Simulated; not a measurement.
**NiO, one geometry under several settings**

System: NiO in a typed cell, space group R-3m, 4 atoms, 9.06 Å³ an atom.

```
Ni O
1.0
     4.17000    2.08500    2.08500
     2.08500    4.17000    2.08500
     2.08500    2.08500    4.17000
Ni O
2 2
Direct
  0.00000 0.00000 0.00000
  0.50000 0.50000 0.50000
  0.24792 0.24792 0.24792
  0.75208 0.75208 0.75208
```

Calculated by all-electron LAPW (development build of 0.2): PBE, scalar-relativistic, point nuclei, basis target 0.25 meV an atom. Sampling: 4×4×4 Γ-centred k-points, fixed occupations. Collinear spin, started from 2, -2, 0, 0 μB on the atoms as listed. With so few k-points the values aren't converged over the zone. The magnetic state is the lowest met from this start; another order may lie lower. Atoms are numbered as listed.

Task: Predict forces, stress and pressure. Where do the moments end?

Result: 
Forces (eV/Å): Ni1 (0.000, 0.000, 0.000); Ni2 (0.000, 0.000, 0.000); O3 (0.197, 0.197, 0.197); O4 (-0.197, -0.197, -0.197).

Pressure 3.78 GPa; stress xx yy zz yz xz xy (GPa, compression positive): 3.78 3.78 3.78 -0.38 -0.38 -0.38.

Absolute spin moment 3.09 μB a cell, net 0.00; in the spheres Ni1 1.41, Ni2 -1.41.

Task: The same cell and mesh with Dirac core shells (Ni 2p): how does the result move from the first run?

Result: The pressure stays at 3.78 GPa, and the forces stay within 0.001 eV/Å. Absolute spin moment 3.09 μB a cell, net 0.00; in the spheres Ni1 1.41, Ni2 -1.41.

Timing: of two timed runs behind this (PBE single point; inputs of 4 atoms), the shorter took 27 s of wall time and the longer 29 s, on one thread (processor not recorded). Launch command: `dft run in.yaml --backend cpu --pin off --plain --threads 1 --events-out e.ndjson --runs-dir o`. The hosts were shared, so the times are rough.
